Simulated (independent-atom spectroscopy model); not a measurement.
Calculated with the Sherman equation for a thick sample under monochromatic light: primary fluorescence only, ideal detector. Only a fixed set of main lines is modelled (Kα, Kβ; from Sc Lℓ, Lη, Lα, Lβ1-4,6,15, Lγ1-3; from Gd Mα and Mβ, which are rough), and Siegbahn partners within 80 eV are merged at their weighted mean. Lines under 1 keV or 0.3 % are left out. Conditions: 12 keV photons, incidence 45°, take-off 45° from the surface.

Question: Every element of the compound shows at least one peak. Which elements are present, and in what ratio?

| energy (keV) | relative intensity |
| --- | --- |
| 2.307 | 20.9 |
| 2.464 | 1.5 |
| 3.188 | 2.8 |
| 3.313 | 26.9 |
| 3.437 | 1.3 |
| 3.590 | 3.7 |
| 3.604 | 100.0 |
| 3.844 | 51.5 |
| 3.915 | 29.0 |
| 3.980 | 0.82 |
| 4.101 | 14.3 |
| 4.349 | 5.0 |
| 4.600 | 4.0 |

Answer: K₂Sb₄S₇. Assignments: 2.307 S Kα1,2, 2.464 S Kβ1,3, 3.188 Sb Lℓ, 3.313 K Kα1,2, 3.437 Sb Lη, 3.590 K Kβ1,3, 3.604 Sb Lα1,2, 3.844 Sb Lβ1, 3.915 Sb Lβ3,4, 3.980 Sb Lβ6, 4.101 Sb Lβ2,15, 4.349 Sb Lγ1, 4.600 Sb Lγ2,3. In a thick sample the intensity ratios also depend on absorption in the matrix, so the composition follows only by matching a full calculation.
